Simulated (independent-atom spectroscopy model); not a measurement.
## X-ray reflectivity of La₂O₃ / MgO

Calculated: specular X-ray reflectivity by Parratt recursion with Névot-Croce roughness and Henke factors; no beam divergence or background; θ is the grazing angle of incidence, not 2θ. Photon energy 10000 eV; layers from the top.

```csv
layer,density (g/cm³),thickness (nm),roughness of its top (nm)
La₂O₃,5.89,6.5,0.27
MgO,3.58,substrate,0.52
```

| θ (°) | log₁₀ R |
| --- | --- |
| 0.1 | -0.04 |
| 0.15 | -0.06 |
| 0.2 | -0.11 |
| 0.25 | -0.58 |
| 0.3 | -0.91 |
| 0.35 | -1.20 |
| 0.4 | -1.50 |
| 0.45 | -1.83 |
| 0.5 | -2.18 |
| 0.55 | -2.54 |
| 0.6 | -2.85 |
| 0.65 | -2.99 |
| 0.7 | -3.01 |
| 0.75 | -3.00 |
| 0.8 | -3.03 |
| 0.85 | -3.10 |
| 0.9 | -3.21 |
| 0.95 | -3.37 |
| 1 | -3.56 |
| 1.05 | -3.77 |
| 1.1 | -3.96 |
| 1.15 | -4.07 |
| 1.2 | -4.10 |
| 1.25 | -4.09 |
| 1.3 | -4.08 |
| 1.35 | -4.11 |
| 1.4 | -4.16 |
| 1.45 | -4.26 |
| 1.5 | -4.38 |
| 1.55 | -4.52 |
| 1.6 | -4.66 |
| 1.65 | -4.77 |
| 1.7 | -4.84 |
| 1.75 | -4.86 |
| 1.8 | -4.88 |
| 1.85 | -4.89 |
| 1.9 | -4.93 |
| 1.95 | -4.98 |
| 2 | -5.06 |
| 2.05 | -5.16 |

The reflectivity stays below one half from 0.25° on. Away from its ends the grid shows no minima deeper than 0.02 in log₁₀ R, and log₁₀ R is -5.2 at 2.05°.
